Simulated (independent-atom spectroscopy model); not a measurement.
**Angle-resolved photoemission from 0.55 nm InSb on InP**

Model calculation of the angle-resolved photoelectron peak ratio of a uniform film on a substrate, with effective attenuation lengths from TPP-2M inelastic mean free paths (nominal band gaps) corrected for elastic scattering by the single-scattering albedo, Dirac-Hartree-Slater cross sections, magic-angle geometry in the dipole approximation. Angles are from the surface normal. Film InSb (5.7 g/cm³) on InP (4.81 g/cm³), photon energy 1486.7 eV, peaks Sb 3d5/2 (film) and P 2s (substrate).

Attenuation lengths: 1.92 nm for the film peak in the film, 2.48 nm for the substrate peak in the film and 2.38 nm in the substrate.

The ratio is R = R∞·[1 − exp(−d/(L_f cos θ))]/exp(−d/(L_s cos θ)), with L_f and L_s the first two lengths and R∞ = 7.969 the ratio of the bulk signals, which holds the third.

```tsv
emission angle (°)	film/substrate ratio
0	2.48
10	2.52
20	2.65
30	2.90
40	3.32
45	3.63
50	4.05
55	4.61
```
